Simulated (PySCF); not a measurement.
# C2H7O+ (SMILES C[OH+]C): properties at several levels of theory

**Molecular properties.** Highest occupied level: -14.47 eV (PBE/def2-TZVPD, PySCF) [1]. Highest occupied level: -18.60 eV (ωB97X/def2-TZVPD, PySCF) [2]. Highest occupied level: -18.65 eV (ωB97X/def2-TZVPD, PySCF) [1]. Mean static polarisability: 29.6 bohr³ (PBE/def2-TZVPD, PySCF) [1]. Mean static polarisability: 28.7 bohr³ (ωB97X/def2-TZVPD, PySCF) [1]. Mean static polarisability: 28.3 bohr³ (ωB97X/def2-TZVPD, PySCF) [2]. Orbital gap: 7.63 eV (PBE/def2-TZVPD, PySCF) [1]. Orbital gap: 15.10 eV (ωB97X/def2-TZVPD, PySCF) [2]. Orbital gap: 15.11 eV (ωB97X/def2-TZVPD, PySCF) [1].

[1] gas phase, geometry PBE-D3(BJ)/def2-TZVP. [2] gas phase, geometry B3LYP-D3(BJ)/def2-TZVP.

Read each number with its level of theory.
